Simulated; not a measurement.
A: Be2C (antifluorite type, space group Fm-3m), a = 4.328 Å, b = 4.328 Å, c = 4.328 Å, α = 90.00°, β = 90.00°, γ = 90.00°
B: Si (space group Ia-3), a = b = c = 6.659 Å, α = β = γ = 90.00°
C: MgO (rock salt), a = b = c = 4.2539 Å, α = β = γ = 90.00°

Scan: energy against volume (even scaling of the relaxed cell, symmetry kept). All come from one method, each on a k mesh of its own. All were relaxed with their symmetry unable to fall. The relaxation of MgO began in P3_121 and ended in this group. This is one of several known forms of Si; the measured ambient cells at hand have space group No. 227.

Rank these by bulk modulus (fitted) (lowest first), as PBE (plane waves to 420 eV, PAW, scalar-relativistic) gives it.

B (84.0 GPa), C (149 GPa), A (202 GPa)

(A scan under strain: stresses follow from slopes of the energy per volume, elastic moduli from its curvatures.)
